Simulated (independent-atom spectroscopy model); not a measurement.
Calculated thin-foil intensities (RBEB ionisation, xraylib yields and rates) for an ideal detector. Only a fixed set of main lines is modelled (Kα, Kβ; from Sc Lℓ, Lη, Lα, Lβ1-4,6,15, Lγ1-3; from Gd Mα and Mβ, which are rough), and Siegbahn partners within 80 eV are merged at their weighted mean. Lines under 0.5 % are left out. Conditions: 300 keV beam, spectrum up to 40 keV.

Task: Every element of the compound shows at least one peak. Which elements are present, and in what ratio?

| energy (keV) | relative intensity |
| --- | --- |
| 0.811 | 2.3 |
| 0.831 | 0.54 |
| 0.929 | 36.7 |
| 0.949 | 9.4 |
| 0.957 | 1.8 |
| 0.984 | 0.76 |
| 1.022 | 1.9 |
| 1.098 | 35.4 |
| 1.125 | 16.1 |
| 1.193 | 2.0 |
| 1.204 | 4.5 |
| 1.245 | 1.7 |
| 1.379 | 100.0 |
| 1.419 | 42.8 |
| 1.490 | 5.9 |
| 1.740 | 10.6 |
| 8.041 | 37.1 |
| 8.905 | 5.0 |
| 9.243 | 34.8 |
| 10.263 | 4.9 |
| 11.208 | 81.4 |
| 12.494 | 12.2 |
| 12.652 | 0.67 |

In this model the signal per atom, relative to the largest, is 0.990 for the peak at 8.041, 0.944 for the peak at 1.098, 1.00 for the peak at 1.379, 0.851 for the peak at 1.740.

Result: Ga₃SiCu₃Se₈. Assignments: 0.811 Cu Lℓ, 0.831 Cu Lη, 0.929 Cu Lα1,2, 0.949 Cu Lβ1, 0.957 Ga Lℓ, 0.984 Ga Lη, 1.022 Cu Lβ3,4, 1.098 Ga Lα1,2, 1.125 Ga Lβ1, 1.193 Ga Lβ3,4, 1.204 Se Lℓ, 1.245 Se Lη, 1.379 Se Lα1,2, 1.419 Se Lβ1, 1.490 Se Lβ3,4, 1.740 Si Kα1,2, 8.041 Cu Kα1,2, 8.905 Cu Kβ1,3, 9.243 Ga Kα1,2, 10.263 Ga Kβ1,3, 11.208 Se Kα1,2, 12.494 Se Kβ1,3, 12.652 Se Kβ2. Intensity over signal per atom gives Cu 37.1/0.990 ≈ 38, Ga 35.4/0.944 ≈ 38, Se 100.0/1.00 ≈ 100, Si 10.6/0.851 ≈ 12, in the ratio 3 : 3 : 8 : 1.
